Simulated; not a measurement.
Ag2S:
```
CELL_PARAMETERS angstrom
      2.32691    -3.46561     0.00000
      2.32691     3.46561     0.00000
      0.00000     0.00000     7.20897
ATOMIC_POSITIONS crystal
  Ag 0.10707 0.89293 0.75000
  Ag 0.89293 0.10707 0.25000
  Ag 0.50000 0.50000 0.00000
  Ag 0.50000 0.50000 0.50000
  S  0.72701 0.27299 0.75000
  S  0.27299 0.72701 0.25000
```

x, y and z are the axes in which the lattice vectors are written.

Q: Give the high-frequency dielectric tensor and the Born effective charge tensors of the independent atoms from DFPT, PBEsol in a plane-wave PAW code.

A: 
ε∞:
```
12.0  0.00  0.00
0.00  10.7  0.00
0.00  0.00  9.07
```
Z* of atom 1 (Ag), rows: field, columns: displacement, in e:
```
1.30  0.00  0.00
0.00  1.03  0.00
0.00  0.00  0.50
```
Z* of atom 3 (Ag), rows: field, columns: displacement, in e:
```
0.61  0.00  0.00
0.00  0.77  0.02
0.00  0.20  0.98
```
Z* of atom 5 (S), rows: field, columns: displacement, in e:
```
-1.91   0.00   0.00
 0.00  -1.80   0.00
 0.00   0.00  -1.48
```

Space group Cmcm. The first step of the workflow began from a Materials Project structure, measured or hypothetical; the Crystallography Open Database copy checked does not list it. COD files the formula under space group No. 4, 14, so this cell is another polymorph or a model. Its standing as an ambient phase is unchecked. The PBEsol relaxation kept the symmetry of its start; its stability against distortions is not shown here. The run is not spin-polarised. Scalar-relativistic: spin–orbit coupling is off unless named, which matters more the heavier the elements.

Potentials: the later of the program's two PAW sets.
